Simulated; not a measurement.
A starting guess for Nb:

```yaml
crystal:
  lattice:
    - [2.94563, 0.00000, 0.00000]
    - [-1.47281, 2.55099, 0.00000]
    - [0.00000, 0.00000, 4.78250]
  atoms:
    - { symbol: Nb, position: [0.33333, 0.66667, 0.25000] }
    - { symbol: Nb, position: [0.66667, 0.33333, 0.75000] }
```

### Question
What pressure does DFT-PBEsol with PAW potentials find here?

### Answer
0.6 GPa.

### Question
Cell and atoms are relaxed under the start's symmetry. What changes?

### Answer
The volume grows by 0.3 % and the energy changes by -65 meV/atom; space group P6_3/mmc. Structure at the end of this first relaxation, on a coarse k-mesh:
```yaml
crystal:
  lattice:
    - [2.83160, 0.00000, 0.00000]
    - [-1.41580, 2.45223, 0.00000]
    - [0.00000, 0.00000, 5.19288]
  atoms:
    - { symbol: Nb, position: [0.33333, 0.66667, 0.25000] }
    - { symbol: Nb, position: [0.66667, 0.33333, 0.75000] }
```

The start of the workflow was typed in or built on a structure type; the Crystallography Open Database copy checked does not list it. It is not the phase usual at ambient conditions (space group No. 229). The PBEsol relaxation kept the symmetry of its start; whether a distortion lowers the energy is not shown. The run is not spin-polarised.

Potentials: the earlier of the program's two PAW sets. The files were generated under PBE; for other functionals the program regenerates the frozen cores, and for LDA and PBEsol the local potential too.
